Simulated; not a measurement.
The relaxed structure here is a generated cell of Cu: the first start was made by placing the elements on the sites of a structure type, and the end was not matched to a known phase here, so it may be hypothetical. Known forms of Cu include space group No. 225.

A relaxed structure of Cu. Space group Fddd (No. 70), AFLOW prototype A_oF8_70_a. All values below come from PBE (plane waves to 420 eV, PAW, scalar-relativistic).

```cif
data_Cu8
_chemical_formula_sum 'Cu8'
_space_group_name_H-M_alt 'Fddd :1'
_space_group_IT_number 70
_space_group_name_Hall 'F 2 2 -1d'
_cell_length_a 2.50219
_cell_length_b 4.49942
_cell_length_c 8.59876
_cell_angle_alpha 90.000
_cell_angle_beta 90.000
_cell_angle_gamma 90.000
loop_
_atom_site_label
_atom_site_type_symbol
_atom_site_symmetry_multiplicity
_atom_site_Wyckoff_symbol
_atom_site_fract_x
_atom_site_fract_y
_atom_site_fract_z
_atom_site_occupancy
Cu1 Cu 8 a 0.00000 0.00000 0.00000 1
```
(The calculation used a cell of 2 atoms; values per cell refer to that cell.)

For Cu, the volume per atom is 12.10 Å³, the band gap is no gap (metallic) and the density of states at the Fermi level is about 0.38 states/eV/atom (0.05 eV Fermi–Dirac broadening, 22×22×22 k-mesh). The shortest distances is Cu–Cu 2.50 Å and the k-mesh is 22×22×22.

No spin polarisation in the result.

The run could not lose the symmetry of its start, so the end can be a saddle point.

All atoms sit on sites fixed by symmetry, so only the cell could relax.
